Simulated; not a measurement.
**All-electron single point on Te3Mo**

System: Te₃Mo in a generated model structure, strained or displaced out of its symmetry, 8 atoms, 25.10 Å³ an atom.

```
CELL_PARAMETERS angstrom
9.53429 0.06670 0.16345
0.03335 4.64746 0.06505
0.08173 0.06505 4.53511
ATOMIC_POSITIONS crystal
Mo 0.41377 0.08835 0.95097
Te 0.43232 0.65754 0.39515
Te 0.65711 0.06719 0.38322
Te 0.67572 0.61922 0.87742
Mo 0.91377 0.08835 0.95097
Te 0.93232 0.65754 0.39515
Te 0.15711 0.06719 0.38322
Te 0.17572 0.61922 0.87742
```

Calculated by all-electron full-potential LAPW: PBE, scalar-relativistic, point nuclei, basis target 0.25 meV an atom. Sampling: 1×2×2 (shift 0.5, 0.5, 0.5) k-points, Fermi–Dirac smearing of 0.15 eV. No spin polarisation. Zone sampling is far from converged. Atoms are numbered as listed.

Task: Predict forces, stress and pressure.

Result: 
Forces (eV/Å): Mo1 (-0.384, -1.324, 1.489); Te2 (-0.725, 0.415, -0.785); Te3 (0.273, 1.543, -1.001); Te4 (0.836, -0.634, 0.298); Mo5 (-0.384, -1.324, 1.489); Te6 (-0.725, 0.415, -0.785); Te7 (0.273, 1.543, -1.001); Te8 (0.836, -0.634, 0.298).

Stress tensor (GPa, compression positive), pressure 0.62 GPa:
```
 3.13 -0.76  1.89
-0.76 -0.44 -0.18
 1.89 -0.18 -0.83
```

Cost: the PBE single point behind this (8 atoms in its input) took 79 s of wall time on one thread (processor not recorded). Command: `dft run in.yaml --backend cpu --pin off --plain --threads 1 --events-out e.ndjson --runs-dir o`. The host was shared, so the time is rough. The program was a development build.
